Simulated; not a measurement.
Here is the system:

Relaxed HgS (cinnabar type, space group P3_221):

```
HgS
1.0
    4.46492     0.00000     0.00000
   -2.23246     3.86673     0.00000
    0.00000     0.00000     9.75823
Hg S
3 3
Cartesian
  3.43448   0.00000   6.50549
 -1.71724   2.97435   3.25274
  0.51522   0.89239   0.00000
  1.99529   0.00000   1.62637
 -0.99764   1.72797   8.13186
  1.23482   2.13876   4.87912
```

In each cell atom 3 (Hg, nearest neighbour S at 2.373 Å; its periodic images, 4.5 Å or more away, move with it) moves by s·(0.577, 0.577, 0.577) (along Cartesian [111]), the rest being held.

These are PBE (plane waves to 420 eV, PAW, scalar-relativistic) values and carry that method's errors. k mesh 7×7×3 (Γ-centred), Fermi-Dirac smearing 0.05 eV. Energies are smeared free energies. HgS was relaxed with its symmetry unable to fall. Spin-orbit coupling is left out, though Hg is heavy. The relaxed volume of HgS is well above the measured one; the method has no dispersion term. ΔE is measured from the undisplaced structure.

The scan covers s from -0.710 to 0.710 Å in 11 points.

Task: Is this a single well or a double well?

Result: A single well with its minimum at or next to zero displacement.

Task: Is the energy the same for displacements of ±0.710 Å, and if not, which side lies higher?

Result: Not even: the negative side lies higher at ±0.710 Å. With its periodic images moving along, the atom's site symmetry in this cell is 2.

Task: What is the energy change at s = 0.710 Å?

Result: 1410 meV/cell.

Task: What force acts on the atom along the line at s = -0.710 Å?

Result: 3.96 eV/Å.

Task: What is the force constant k = d²E/ds² of this move at s = 0?

Result: 7.17 eV/Å².

(For displaced atoms, the force is minus the slope of the energy, and its curvature is a force constant, which sets phonon frequencies.)
